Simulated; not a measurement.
MgSe:
```xyz
2
Lattice="0.0000 2.9735 2.9735 2.9735 0.0000 2.9735 2.9735 2.9735 0.0000" Properties=species:S:1:pos:R:3 pbc="T T T"
Mg     0.0000     0.0000     0.0000
Se     4.4602     4.4602     4.4602
```

Relaxed with r²SCAN. Special points in fractions of this cell's reciprocal vectors: Γ (0.000, 0.000, 0.000); X (0.500, 0.000, 0.500); U (0.625, 0.250, 0.625); K (0.375, 0.375, 0.750); L (0.500, 0.500, 0.500); W (0.500, 0.250, 0.750).

Q: List the band energies nearest the valence-band maximum at these points for plane-wave PAW r²SCAN.

A: In eV from the valence-band maximum; about four levels below and three above (degenerate sets whole), none deeper than 8.9 eV; points with the same levels are listed once.

```
k              below                above
-  -----------------  -------------------
Γ     0.00 0.00 0.00  3.33 7.79 7.79 7.79
X  -2.92 -1.11 -1.11      3.89 5.52 11.65
U  -2.60 -1.94 -0.88       4.81 7.02 9.86
L  -3.20 -0.37 -0.37       4.92 7.54 7.54
W  -2.43 -1.89 -1.39       5.66 7.91 8.26
```

Space group F-43m (zinc blende). The first step of the workflow began from a Materials Project structure, measured or hypothetical; the Crystallography Open Database copy checked does not list it. COD files the formula under space group No. 225, so this cell is another polymorph or a model. Whether it is the stable phase at ambient conditions was not checked. The cell was relaxed with r²SCAN under the symmetry of its start; whether a distortion lowers the energy is not shown. Spin–orbit coupling is left out wherever it is not named.

Potentials: the later of the program's two PAW sets.
